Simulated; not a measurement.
AlAs:
```
AlAs
1.0
    4.00387     0.00000     0.00000
   -2.00194     3.46746     0.00000
    0.00000     0.00000     6.57922
Al As
2 2
Direct
  0.33333   0.66667   0.00073
  0.66667   0.33333   0.50073
  0.33333   0.66667   0.37527
  0.66667   0.33333   0.87527
```

Cartesian axes are those of the cell as given.

Q: Give the high-frequency dielectric tensor and the Born effective charge tensors of the independent atoms from DFPT, the unnamed program at the PBEsol level (PAW).

A: 
ε∞:
```
9.36  0.00  0.00
0.00  9.36  0.00
0.00  0.00  10.2
```
Z* of atom 1 (Al), rows: field, columns: displacement, in e:
```
2.09  0.00  0.00
0.00  2.09  0.00
0.00  0.00  2.31
```
Z* of atom 3 (As), rows: field, columns: displacement, in e:
```
-2.09   0.00   0.00
 0.00  -2.09   0.00
 0.00   0.00  -2.31
```

Static charges for comparison (Bader): Al1 +1.96, As3 -1.96 e. Born charges measure polarisation by displacement and can exceed these by far.

Space group P6_3mc (wurtzite). The first step of the workflow began from a Materials Project structure, measured or hypothetical; the Crystallography Open Database copy checked does not list it. It is not the phase usual at ambient conditions (space group No. 216). The PBEsol relaxation kept the symmetry of its start; its stability against distortions is not shown here. Scalar-relativistic: spin–orbit coupling is off unless named, which matters more the heavier the elements.

Potentials: the later of the program's two PAW sets.
